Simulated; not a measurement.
CuAt (space group F-43m, from a cell of CuI)

The computed numbers are results of PBEsol, scalar-relativistic (no spin polarisation) in a plane-wave PAW code at 600 eV, Γ-centred 8×8×8 mesh, 0.05 eV Gaussian smearing. The datasets are the program's generated set soft_2.

```yaml
crystal:
  lattice:
    - [0.00000, 3.07843, 3.07843]
    - [3.07843, 0.00000, 3.07843]
    - [3.07843, 3.07843, 0.00000]
  atoms:
    - { symbol: Cu, position: [0.75000, 0.75000, 0.75000] }
    - { symbol: At, position: [0.00000, 0.00000, 0.00000] }
```

The structure was built from a prototype; whether the compound forms in it isn't claimed.

Cell and atoms are those of this level's equilibrium.

The cell has space group F-43m (read at 0.01 Å). In it the stress is 0.04, 0.04, 0.04, 0.00, 0.00, 0.00 GPa and the largest force component 0.000 eV/Å. Each change below starts from this cell, without further relaxation. Stress is in GPa, positive in compression, in the order xx, yy, zz, yz, xz, xy; energies are counted from the cell above and are free energies with the smearing's entropy, which match forces and stress in a metal.

Problem. What happens when atom 2 (At) is moved by 0.20 Å along z?

Solution. The energy changes by 60.7 meV per cell, and the force on it along the shift is -0.610 eV/Å (−F/u = 3.05 eV/Å²). Stress: 0.98, 0.98, 0.42, 0.00, 0.00, -2.38. The gap on the mesh goes from zero (metallic) to 0.22 eV.
```tsv
atom	Fx (eV/Å)	Fy	Fz
Cu1	0.000	0.000	0.610
At2	0.000	0.000	-0.610
```
In a harmonic crystal the energy would rise by −½F·u = ½ × 3.05 × 0.20² eV = 61.0 meV, which matches.

Problem. What stress follows from an engineering strain of 2 % in xy, atoms carried along?

Solution. 0.07, 0.07, 0.06, 0.00, 0.00, -0.69 GPa; the energy changes by 2.5 meV per cell.
```tsv
atom	Fx (eV/Å)	Fy	Fz
Cu1	0.000	0.000	0.082
At2	0.000	0.000	-0.082
```
The change of the stress over the strain gives a clamped-atom stiffness of about 35 GPa for this component.
In a harmonic crystal the energy would rise by V(½Cε² − σ₀ε), with σ₀ the stress of the unstrained cell, = 2.5 meV, which matches.

No spin–orbit coupling, a notable omission for heavy elements. The cutoff lies a little under the one recommended for one of the datasets. At this volume the filled and empty bands only touch, so this is a zero-gap semimetal rather than a metal, and a semilocal functional can cause such a touching.

Run times: 3 timed runs behind this (PBEsol single point; inputs of 2 atoms) took 13 to 21 s of wall time each, on 4 threads of Arm Neoverse V1. Launch command: `dft run input.yaml --threads 4 --pin off --max-ram 4096MiB --backend cpu --events-out ev --progress --plain --runs-dir out`. The hosts were shared with other jobs. The program was a development build.
